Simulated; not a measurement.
A starting guess for Cs$_{2}$AgBiBr$_{6}$:

```
CELL_PARAMETERS angstrom
      0.00000     5.61610     5.61610
      5.61610     0.00000     5.61610
      5.61610     5.61610     0.00000
ATOMIC_POSITIONS crystal
  Bi 0.00000 0.00000 0.00000
  Ag 0.50000 0.50000 0.50000
  Cs 0.25000 0.25000 0.25000
  Cs 0.75000 0.75000 0.75000
  Br 0.25055 0.74945 0.25055
  Br 0.25055 0.74945 0.74945
  Br 0.74945 0.25055 0.74945
  Br 0.74945 0.25055 0.25055
  Br 0.25055 0.25055 0.74945
  Br 0.74945 0.74945 0.25055
```

### Question
What pressure and largest force component does DFT-PBEsol with PAW potentials find here?

### Answer
0.0 GPa and 0.30 eV/Å.

### Question
Cell and atoms are relaxed under the start's symmetry. What changes?

### Answer
The volume shrinks by 1.2 % and the energy changes by -3 meV/atom; space group Fm-3m. Structure at the end of this first relaxation, on a coarse k-mesh:
```
CELL_PARAMETERS angstrom
      0.00000     5.59369     5.59369
      5.59369     0.00000     5.59369
      5.59369     5.59369     0.00000
ATOMIC_POSITIONS crystal
  Bi 0.00000 0.00000 0.00000
  Ag 0.50000 0.50000 0.50000
  Cs 0.25000 0.25000 0.25000
  Cs 0.75000 0.75000 0.75000
  Br 0.25391 0.74609 0.25391
  Br 0.25391 0.74609 0.74609
  Br 0.74609 0.25391 0.74609
  Br 0.74609 0.25391 0.25391
  Br 0.25391 0.25391 0.74609
  Br 0.74609 0.74609 0.25391
```

Symmetry was held in the PBEsol relaxation. No spin polarisation was allowed. Spin–orbit coupling is left out wherever it is not named.

Potentials: the later of the program's two PAW sets.
